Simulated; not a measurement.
**Question.** Each is relaxed and computed with r²SCAN in a plane-wave PAW code. Which is the only metal?
A) Hf2C, P4/nmm (Hf on 2a, Hf on 2c, C on 2c)
B) HfO2, P2_1/c (Hf on 4e, O on 4e, O on 4e)
C) CaO, P4/nmm (Ca on 2c, O on 2a)
D) SiC, zinc blende

**Answer.** A, Hf2C, P4/nmm (Hf on 2a, Hf on 2c, C on 2c). Hf2C: metal; SiC: gap 1.71 eV (indirect); HfO2: gap 4.60 eV (indirect); CaO: gap 4.06 eV (indirect). Constructed cells (a structure type filled with these elements, in neither database checked): Hf2C, P4/nmm (Hf on 2a, Hf on 2c, C on 2c). Typed or built starts, not in the databases checked: CaO, P4/nmm (Ca on 2c, O on 2a). Not the usual ambient phase: CaO, P4/nmm (Ca on 2c, O on 2a). All cells were relaxed under the symmetry of their starts (and spin orders); stability against distortions was not tested throughout. Rows with no word on spin ran without spin polarisation. Scalar-relativistic: spin–orbit coupling is off unless named, which matters more the heavier the elements.

Potentials: the earlier of the program's two PAW sets. The files were generated under PBE; for other functionals the program regenerates the frozen cores, and for LDA and PBEsol the local potential too.
